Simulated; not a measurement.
CdF$_{2}$:
```yaml
crystal:
  lattice:
    - [0.00000, 2.69199, 2.69199]
    - [2.69199, 0.00000, 2.69199]
    - [2.69199, 2.69199, 0.00000]
  atoms:
    - { symbol: Cd, position: [0.00000, 0.00000, 0.00000] }
    - { symbol: F, position: [0.25000, 0.25000, 0.25000] }
    - { symbol: F, position: [0.75000, 0.75000, 0.75000] }
```

Relaxed with PBEsol.

Decompose the optical modes at the zone centre into irreducible representations, and say which are infrared and Raman allowed.

Point group m-3m: Γ_opt = T1u + T2g. Infrared: T1u. Raman: T2g.

Assign frequencies (DFPT, PBEsol (plane waves, PAW); without the LO–TO term).

T1u 215, T2g 301 cm⁻¹.

Space group Fm-3m (fluorite). The cell was relaxed with PBEsol under the symmetry of its start; phonons on a q-mesh show no instability.

Potentials: the later of the program's two PAW sets.
